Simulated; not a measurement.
# Settings compared: NiPtF$_{6}$

input.yaml:

```yaml
crystal:
  lattice:
    - [5.042336, -0.008502, -0.016693]
    - [-2.528532, 4.340104, -0.02156]
    - [-0.01046, -2.922359, 4.637136]
  atoms:
    - { symbol: Pt, position: [0.002102, 0.005129, 0.997174] }
    - { symbol: Ni, position: [0.518665, 0.012027, 0.490378], spin: 1.7 }
    - { symbol: F, position: [0.253958, 0.899486, 0.753038] }
    - { symbol: F, position: [0.889759, 0.142442, 0.772285] }
    - { symbol: F, position: [0.637046, 0.504084, 0.743135] }
    - { symbol: F, position: [0.761999, 0.13276, 0.251159] }
    - { symbol: F, position: [0.116347, 0.906087, 0.24384] }
    - { symbol: F, position: [0.359418, 0.484831, 0.233747] }
kpoints:
  mp_grid: { grid: [4, 5, 4], shift: [0.5, 0.0, 0.0] }
magnetization:
  spin_polarized: true
scf:
  occupations: { method: fermi_dirac }
hamiltonian:
  pseudopotentials: { kind: paw }
  xc: r2scan
  hubbard:
    projectors: all-electron-ortho-atomic
    sites: [{ species: Ni, l: d, u_eff: 3.75 }]
basis:
  ecutwfc: 500
output:
  forces: true
  stress: true
  eigenvalues: true
```

The command:

```bash
dft run input.yaml --threads 1 --pin off --max-ram 2560MiB --backend cpu --events-out ev --progress --plain --runs-dir out
```

Origin of the cell: a cell with some sites substituted, so it need not be a known compound.

The smearing width isn't typed, so it takes its default of 0.1 eV.

Output of this run (shortened):

```
Pt: projections on atomic orbitals take those of the free atom [Kr 4d10 4f14] 5s2 5p6 5d9 6s1, of charge +0.00 (hamiltonian.pseudopotentials.projection_atoms); the dataset's partial waves lea […]
Ni: projections on atomic orbitals take those of the free atom [Ne] 3s2 3p6 3d8 4s2, of charge +0.00 (hamiltonian.pseudopotentials.projection_atoms); the dataset's partial waves leave at most […]
F: projections on atomic orbitals take those of the free atom [He] 2s2 2p5, of charge +0.00 (hamiltonian.pseudopotentials.projection_atoms); the dataset's partial waves leave at most 1.6e-8 o […]
Pseudopotentials: kind: paw
Pseudopotential: Pt, paw, valence charge 18, recommended cutoff 500 eV (meta_gga), Pt.paw
Pseudopotential: Ni, paw, valence charge 18, recommended cutoff 500 eV (meta_gga), Ni.paw
Pseudopotential: F, paw, valence charge 7, recommended cutoff 500 eV (meta_gga), F.paw
Functional definition: r2SCAN
  exchange = r2scan_x(k0 = k0, k1 = k1, a1 = a1)
  correlation = r2scan_c
Crystal: 8 atoms, lattice volume = 100.939 Å³
[… 16 lines left out …]
Initial density: superposition of atomic densities (chi_scale 0.1, normalization cell, long waves kept (reshape's long-wave potential 0.06 eV rms))
Starting moments: Σ|m| = 1.7 μB on 1 of 8 sites
Functional: x = r2scan, c = r2scan; τ floored in thin density (d = 2e-4 eV/Å³)
SCF iter   1: F=—  HF=-23258.507241 eV  Δρ=2.50e-1  dr2=1.07e2  dr2_τ=1.65e-1  dr2_m=5.58e0  M=0.068 μB ∫|m|=0.131 μB
SCF iter   2: F=—  HF=-23236.976637 eV  Δρ=1.35e-1  dr2=4.15e1  dr2_τ=1.48e-1  dr2_m=2.23e0  M=0.394 μB ∫|m|=0.426 μB  defer=237  κ⁻¹=1.0e0(r=1)
SCF iter   3: F=—  HF=-23255.106924 eV  Δρ=3.91e-1  dr2=2.92e2  dr2_τ=1.74e0  dr2_m=1.33e1  M=3.764 μB ∫|m|=3.769 μB  defer=222  κ⁻¹=7.2e-3(r=2)
SCF iter   4: F=—  HF=-23223.983923 eV  Δρ=9.47e-2  dr2=1.27e0  dr2_τ=1.84e0  dr2_m=5.40e0  M=2.000 μB ∫|m|=2.040 μB  defer=99  κ⁻¹=9.3e-4(r=3)
SCF iter   5: F=—  HF=-23230.776659 eV  Δρ=8.86e-2  dr2=2.37e0  dr2_τ=4.57e-2  dr2_m=3.99e0  M=1.963 μB ∫|m|=1.974 μB  defer=121  κ⁻¹=2.8e-4(r=4)
[… 18 lines left out …]
SCF iter  24: F=—  HF=-23236.789086 eV  Δρ=2.02e-5  dr2=1.34e-7  dr2_τ=2.84e-9  dr2_m=1.51e-8  M=2.000 μB ∫|m|=2.056 μB  κ⁻¹=1.6e-4(r=8)
SCF iter  25: F=—  HF=-23236.789089 eV  Δρ=1.74e-5  dr2=9.29e-8  dr2_τ=2.22e-9  dr2_m=1.33e-8  M=2.000 μB ∫|m|=2.056 μB  κ⁻¹=1.6e-4(r=8)
SCF iter  26: F=—  HF=-23236.789094 eV  Δρ=1.30e-5  dr2=5.92e-8  dr2_τ=1.82e-9  dr2_m=9.07e-9  M=2.000 μB ∫|m|=2.056 μB  κ⁻¹=5.9e-4(r=8)
SCF iter  27: F=—  HF=-23236.789098 eV  Δρ=7.77e-6  dr2=3.65e-8  dr2_τ=1.29e-9  dr2_m=1.75e-9  M=2.000 μB ∫|m|=2.056 μB  κ⁻¹=4.5e-4(r=8)
SCF iter  28: F=-23236.789100 eV  HF=-23236.789100 eV  Δρ=4.04e-6  dr2=1.03e-8  dr2_τ=3.26e-10  dr2_m=6.95e-10  M=2.000 μB ∫|m|=2.056 μB
SCF 1 converged in 28 iterations: F = -23236.789100 eV  dr2 = 1.03e-8
this state was not tested for a lower state beside it, because the mixer in use, unlike msr1, does not test its closes by its own steps (another_mixer; see scf.mixing.algorithm and scf.lower_state_search)
SCF converged after 28 iterations
Magnetization: 2.0000 μB (40.0000 up, 38.0000 down)
Absolute magnetization: 2.0549 μB (∫|ρ↑−ρ↓|, with the PAW one-centre terms)
Spin contamination: 0.0042 ħ² per cell (⟨S²⟩ above its minimum at these occupations)
Per-site moments (μB) at R_I (Å): [(0.023964, 0.750935), (1.736824, 0.781615), (0.016193, 0.795637), (0.020655, 0.770954), (0.024381, 0.795108), (0.023015, 0.781615), (0.019513, 0.750935), (0.016513, 0.764742)]
Free energy (F): -23236.789100 eV
Harris-Foulkes:  -23236.789100 eV  (|F-HF|=8.47e-8)
Internal energy: -23236.789098 eV  (E = F + TS)
E sigma→0 (E₀):  -23236.789099 eV
Entropy (-TS):   -0.000002 eV (-0.000 meV/atom)
Fermi energy:    6.022401 eV
--- Per-component energies (eV) ---
  E_band       = -1264.524675
  E_kinetic    = 2152.814729
  E_local      = -11522.253129  (includes V_loc(G=0)·N_el)
  E_nonlocal   = 1290.264461
  E_hartree    = 4581.640104
  E_xc         = -796.567932
  E_vxc        = -1137.274860  (∫ρ·V_xc dr)
  E_hubbard    = 0.347544  (on-site DFT+U / exact-exchange correction)
  E_vhub       = -14.564721  (the Hubbard potential's part of the band-sum identity)
  E_paw        = -12345.011273  (= ΣΔE_a)
  E_vpaw       = -1275.487109  (= ΣTr[D̂ρ^β])
  E_aug_tail   = 0.006577  (compensation charges beyond the density's cutoff)
  E_vtau       = 78.692205  (kinetic-family band-sum trace: ∫τ·v_τ [+ j·A + Jᵃ·Aᵃ] dr)
[… 10 lines left out …]
  atom   5  F     -0.571069    -0.031265    -0.024415
  atom   6  F      0.054183     0.543366    -0.432363
  atom   7  F      2.119769    -2.666063     2.213738
  atom   8  F      0.863984     1.760325     1.443237
  max |Σ_I F_I| component: 2.77e-5 eV/Å
--- Stress (GPa, compression-positive) ---
        5.404440      -2.877856       4.660125
       -2.878073      14.116081      -2.670059
        4.660361      -2.669539       8.757573
  P = ⅓ Tr σ = 9.4260 GPa (94.260 kbar)
Occupation matrices written to <dir>
```

The same input was run again with these changes:

1. `scf.n_extra_bands` default → 8; `scf.mixing.preconditioner` default → ldos
2. `accuracy` default → low
3. `scf.occupations.method` fermi_dirac → tetrahedron_uncorrected; `scf.mixing.algorithm` default → anderson; `scf.mixing.beta` default → 0.2; `scf.mixing.ndim` default → 8
4. `kpoints.mp_grid.grid` [4, 5, 4] → [3, 4, 3]; `crystal.symmetry` default → { detect: false }

```tsv
run	end	SCF iterations	P (GPa)	max force component (eV/Å)	moment (μB)	ΔE(σ→0) (meV/atom)
base	converged	28	9.43	2.666	2.00	0
1	converged	25	9.43	2.666	2.00	0.00
2	converged	28	9.43	2.666	2.00	-0.01
3	converged	35	9.43	2.666	2.00	0.00
4	converged	28	9.43	2.666	2.00	0.00
```

Energies are compared only where functional, datasets, charge and starting cell are the same.

Caveats of the base run: no spin-orbit coupling, though heavy elements are present; one start, so the magnetic state may not be the lowest.

Time of the base run: 130 s of wall time on 1 CPU thread(s) of a shared host, from the program's own first density.
